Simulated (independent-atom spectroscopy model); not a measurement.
# X-ray reflectivity of LiF / InP

Model calculation of the specular X-ray reflectivity by Parratt recursion with Névot-Croce roughness and Henke factors; no beam divergence or background; θ is the grazing angle of incidence, not 2θ. Photon energy 8047.8 eV; layers from the top.

```tsv
layer	density (g/cm³)	thickness (nm)	roughness of its top (nm)
LiF	2.28	4.85	0.83
InP	4.81	substrate	0.84
```

| θ (°) | log₁₀ R |
| --- | --- |
| 0.1 | -0.01 |
| 0.15 | -0.02 |
| 0.2 | -0.03 |
| 0.25 | -0.08 |
| 0.3 | -0.39 |
| 0.35 | -1.31 |
| 0.4 | -2.01 |
| 0.45 | -2.72 |
| 0.5 | -3.61 |
| 0.55 | -3.96 |
| 0.6 | -3.55 |
| 0.65 | -3.36 |
| 0.7 | -3.30 |
| 0.75 | -3.30 |
| 0.8 | -3.35 |
| 0.85 | -3.44 |
| 0.9 | -3.55 |
| 0.95 | -3.69 |
| 1 | -3.85 |
| 1.05 | -4.04 |
| 1.1 | -4.26 |
| 1.15 | -4.51 |
| 1.2 | -4.81 |
| 1.25 | -5.16 |
| 1.3 | -5.63 |
| 1.35 | -6.33 |
| 1.4 | -8.25 |
| 1.45 | -6.78 |
| 1.5 | -6.30 |
| 1.55 | -6.11 |
| 1.6 | -6.04 |
| 1.65 | -6.04 |
| 1.7 | -6.08 |
| 1.75 | -6.17 |
| 1.8 | -6.28 |
| 1.85 | -6.42 |
| 1.9 | -6.60 |
| 1.95 | -6.80 |
| 2 | -7.03 |
| 2.05 | -7.30 |
| 2.1 | -7.61 |
| 2.15 | -7.99 |
| 2.2 | -8.47 |

The reflectivity stays below one half from 0.3° on. Away from its ends the grid shows 2 minima deeper than 0.02 in log₁₀ R, and log₁₀ R is -8.5 at 2.2°.
